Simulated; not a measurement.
Scan of one atom of the cell for ZrS2 (CdI2 type)

ZrS₂ (CdI2 type)

```
CELL_PARAMETERS angstrom
      3.67430     0.00000     0.00000
     -1.83715     3.18204     0.00000
      0.00000     0.00000     5.86030
ATOMIC_POSITIONS crystal
  Zr 0.00000 0.00000 0.00000
  S  0.33333 0.66667 0.24615
  S  0.66667 0.33333 0.75385
```

In this cell atom 3 (S, nearest neighbour Zr at 2.565 Å; its periodic images, 3.7 Å or more away, move with it) is moved by s towards the nearest neighbour, unit vector (-0.716, -0.413, 0.562); all other atoms and the cell stay fixed.

These are r2SCAN+rVV10 (plane waves to 500 eV, PAW, scalar-relativistic) values and carry that method's errors. k mesh 8×8×5 (Γ-centred), Fermi-Dirac smearing 0.05 eV. E stands for the smeared free energy. Compression counts positive. F∥ is the force on the atom along that direction. F⊥ is the part of the force across the line. ZrS2 is run without spin polarisation. ZrS2 was relaxed with its symmetry unable to fall. The zero of ΔE is the undisplaced structure.

```csv
s (Å),ΔE (eV/cell),|F⊥| (eV/Å),F∥ (eV/Å),P (GPa)
-0.260,0.157,0.684,1.038,-3.07
-0.208,0.106,0.537,0.901,-2.57
-0.156,0.064,0.395,0.738,-2.02
-0.104,0.030,0.258,0.541,-1.42
-0.052,0.008,0.126,0.299,-0.74
0.000,0.000,0.000,0.000,0.02
0.052,0.009,0.121,-0.369,0.88
0.104,0.040,0.236,-0.823,1.87
0.156,0.097,0.347,-1.379,3.01
0.208,0.185,0.453,-2.057,4.33
0.260,0.313,0.554,-2.880,5.86
```

Derived quantities:

| Quantity | Result |
|---|---|
| Energy at s = 0.260 Å | 313 meV/cell |
| Force along the line at s = -0.260 Å | 1.04 eV/Å |
| Symmetry of the curve | not even: the positive side lies higher at ±0.260 Å |
| Shape of the curve | a single well with its minimum at or next to zero displacement |
| Force constant k = d²E/ds² at s = 0 (finite differences) | 6.37 eV/Å² |
| Harmonic estimate at the end of the scan | ½ks² = 215 meV/cell against the computed 313 meV/cell, so the well is stiffer than harmonic there |

The 11 points together took around 7 core-minutes (rough).

(For displaced atoms, the force is minus the slope of the energy, and its curvature is a force constant, which sets phonon frequencies.)
